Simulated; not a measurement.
The relaxed structure here is a generated cell of AlFe: the first start was made by placing the elements on the sites of a structure type, and the end was not matched to a known phase here, so it may be hypothetical. Known forms of AlFe include space group No. 221.

One starting cell of AlFe (a generated cell, AlFe built in the AFLOW prototype AB_tP4_129_c_c (B11, as in TiCu)) was relaxed twice with the program (plane waves, PAW, scalar-relativistic): with PBEsol at 420 eV and with PBE at 420 eV. The PBEsol result:

```xyz
4
Lattice="2.9559 0.0000 0.0000 0.0000 2.9559 0.0000 0.0000 0.0000 5.6753" Properties=species:S:1:pos:R:3 pbc="T T T"
Al     1.4779     0.0000     3.7247
Al     0.0000     1.4779     1.9505
Fe     1.4779     0.0000     0.6591
Fe     0.0000     1.4779     5.0162
```

```
quantity                                 PBEsol         PBE
--------------------------------  -------------  ----------
space group                              P4/nmm      P4/nmm
volume (Å³/atom)                          12.40  (withheld)
a (Å)                                     2.956  (withheld)
c (Å)                                     5.675  (withheld)
gap (eV, no spin-orbit coupling)           0.00  (withheld)
spin order                        ferromagnetic  (withheld)
net moment (μB/atom)                       0.84  (withheld)
```

**Question.** Fill in the PBE column.

**Answer.** 
- volume (Å³/atom), PBE: 12.88
- a (Å), PBE: 3.008
- c (Å), PBE: 5.694
- gap (eV, no spin-orbit coupling), PBE: 0.00
- spin order, PBE: ferromagnetic
- net moment (μB/atom), PBE: 0.90

Both levels end in the same structure; PBE's volume is 3.9 % larger. Neither column is exact.

Spin states reached: ferromagnetic; spin orders were not searched systematically.

The run could not lose the symmetry of its start; a randomly shaken copy of 8 atoms returns to this structure.

The program is a first-principles code.
